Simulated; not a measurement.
BaTiO₃ in space group P6_3/mmc (No. 194; Ba on 2d, Ti on 2a, O on 6h), plane-wave PAW PBE, all energies at zero smearing, with the estimated change up to a 700 eV cutoff added, with one set of potentials and settings (totals compare only within such a set). Cell of 10 atoms (2 Ba, 2 Ti, 6 O): -20317.804 eV.

```tsv
element	reference phase	E (eV/atom)
Ba	Im-3m, 1 atoms in the cell	-5949.5401
Ti	P6/mmm, 3 atoms in the cell	-2499.6739
O	C2/m, 4 atoms in the cell, spin-polarised	-565.0000
```

Formation energy per atom, worked out: (-20317.804 − 2×(-5949.5401) − 2×(-2499.6739) − 6×(-565.0000))/10 = -2.938 eV/atom (-283 kJ per mol of atoms), at 0 K, without zero-point energy or fitted corrections.

The cell is a constructed one: a structure type filled with these elements; the Crystallography Open Database files this formula in space group No. 194, but the cells were not matched. It is not the phase usual at ambient conditions (space group No. 99). Symmetry was held in the PBE relaxation; its stability against distortions is not shown here. The run is not spin-polarised. The references are the lowest solids computed at this level, not always the standard phases (solids in place of the gases). Spin–orbit coupling is left out wherever it is not named.

Potentials: the later of the program's two PAW sets.
